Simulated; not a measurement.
CsSnBr3 (cubic perovskite), relaxed and computed with several functionals (plane waves, PAW). Much of their spread follows the volume that each gives.

```
functional  V (Å³/atom)  B₀ by P(V) fit (GPa)
----------  -----------  --------------------
PBE               40.81                  19.2
LDA               36.15                     ?
HSE06             40.49                  20.7
PBEsol            38.08                  22.2
```

### Question
Fit a straight line to ln B₀ against ln V and predict the withheld value.

### Answer
Least squares on the 3 shown rows: ln B₀ = -1.73 × ln V + (9.400), with a scatter of 3 %. For LDA this gives 24.4. The run itself gave 26.0. LDA's volume lies below all those fitted, and a line through three points is less certain there than its scatter suggests, so the gap doesn't show that LDA departs from the trend.

All cells were relaxed under the symmetry of their starts (and spin orders); stability against distortions was not tested throughout. Spin–orbit coupling is left out wherever it is not named.

Potentials: the later of the program's two PAW sets.

The program is a plane-wave DFT code.
